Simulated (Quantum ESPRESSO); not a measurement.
## Kohn-Sham bands of SnSe (Cmcm)

```
SnSe
1.0
    0.00000     0.00000     4.25994
   -4.27066     0.00000     0.00000
    2.13533    -6.02403     0.00000
Sn Se
2 2
Cartesian
  0.00000  -1.55071  -1.06499
  0.00000   1.55071   1.06499
 -2.13533   1.76781  -1.06499
  2.13533  -1.76781   1.06499
```

Materials Project entry mp-2168; symmetrised, unrelaxed at this level. COD (Crystallography Open Database) has the formula in 3 space groups, this one among them (matched by group alone). Method: PBEsol plane waves in Quantum ESPRESSO 7.5 (PseudoDojo norm-conserving files, 69 Ry, spinors with spin-orbit coupling), Bloch states on a 4×4×4 mesh through Γ, Wannier90 4.0.1. Density: 8×8×8 mesh, Gaussian smearing 0.01 Ry. With spin-orbit coupling a semilocal functional can close or falsely invert a small gap; the band order was not checked against a better method. The gap is small at this level and was sampled on the meshes and a path alone.

Task: List the Kohn-Sham levels between −8 and 3.2 eV relative to the valence-band maximum at the high-symmetry points, as a band run of pw.x on that density gives them (levels within 2 meV counted together).

Result: 
```csv
point,k (reciprocal lattice),levels (eV)
Γ,0.000 0.000 0.000,"-6.14 (×2), -5.31 (×2), -4.93 (×2), -3.52 (×2), -3.12 (×2), -2.32 (×2), -1.72 (×2), -0.53 (×2)"
Y,0.000 0.000 -0.500,"-7.06 (×2), -5.12 (×2), -3.54 (×2), -3.10 (×2), -2.29 (×2), -2.28 (×2), -1.76 (×2), -0.56 (×2), 0.20 (×2)"
C_0,0.000 -0.437 -0.281,"-6.88 (×2), -3.12 (×2), -1.99 (×2), -1.83 (×2), -1.71 (×2), -1.12 (×2), -0.12 (×2), 0.78 (×2), 1.19 (×2), 1.59 (×2), 1.97 (×2), 2.60 (×2)"
Σ_0,0.000 -0.563 0.281,"-6.88 (×2), -3.12 (×2), -1.99 (×2), -1.83 (×2), -1.71 (×2), -1.12 (×2), -0.12 (×2), 0.78 (×2), 1.19 (×2), 1.59 (×2), 1.97 (×2), 2.60 (×2)"
Z,0.500 0.000 0.000,"-7.22 (×4), -3.42 (×4), -1.76 (×4), -0.34 (×4), 0.80 (×4), 1.56 (×4)"
A_0,0.500 -0.563 0.281,"-6.51 (×2), -6.50 (×2), -5.10 (×2), -5.10 (×2), -3.38 (×2), -3.31 (×2), -1.89 (×2), -1.82 (×2), 2.42 (×2), 2.56 (×2)"
E_0,0.500 -0.437 -0.281,"-6.51 (×2), -6.50 (×2), -5.10 (×2), -5.10 (×2), -3.38 (×2), -3.31 (×2), -1.89 (×2), -1.82 (×2), 2.42 (×2), 2.56 (×2)"
T,0.500 0.000 -0.500,"-7.68 (×4), -1.95 (×4), -1.69 (×4), -0.99 (×4), 1.42 (×4), 1.98 (×4), 2.55 (×4)"
S,0.000 -0.500 0.000,"-7.86 (×2), -7.14 (×2), -2.77 (×2), -2.68 (×2), -1.88 (×2), -1.69 (×2), -0.64 (×2), -0.34 (×2), 1.09 (×2), 1.16 (×2), 1.42 (×2), 2.19 (×2), 2.83 (×2)"
R,0.500 -0.500 0.000,"-6.37 (×4), -5.05 (×4), -3.78 (×4), -1.81 (×4), 2.47 (×4)"
```
